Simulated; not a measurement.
LiTaO3:
```
LiTaO3
1.0
    2.56942     1.48345     4.58867
   -2.56942     1.48345     4.58867
    0.00000    -2.96691     4.58867
Li Ta O
2 2 6
Direct
  0.28213   0.28213   0.28213
  0.78213   0.78213   0.78213
  0.99905   0.99905   0.99905
  0.49905   0.49905   0.49905
  0.61726   0.22519   0.86456
  0.22519   0.86456   0.61726
  0.86456   0.61726   0.22519
  0.11726   0.36456   0.72519
  0.72519   0.11726   0.36456
  0.36456   0.72519   0.11726
```

Tensor components refer to the Cartesian frame of this cell.

**Question.** Give the high-frequency dielectric tensor and the Born effective charge tensors of the independent atoms from DFPT, PBEsol (plane waves, PAW).

**Answer.** 
ε∞:
```
5.06  0.00  0.00
0.00  5.06  0.00
0.00  0.00  5.18
```
Z* of atom 1 (Li), rows: field, columns: displacement, in e:
```
 1.16  -0.17   0.00
 0.17   1.16   0.00
 0.00   0.00   1.04
```
Z* of atom 3 (Ta), rows: field, columns: displacement, in e:
```
 7.28   1.53   0.00
-1.53   7.28   0.00
 0.00   0.00   7.37
```
Z* of atom 5 (O), rows: field, columns: displacement, in e:
```
-3.24   1.11  -1.57
 1.08  -2.38   1.02
-1.54   1.07  -2.80
```

Space group R3c. The cell was relaxed with PBEsol under the symmetry of its start. The run is not spin-polarised. Spin–orbit coupling is left out wherever it is not named.

Potentials: the earlier of the program's two PAW sets. The files were generated under PBE; for other functionals the program regenerates the frozen cores, and for LDA and PBEsol the local potential too.
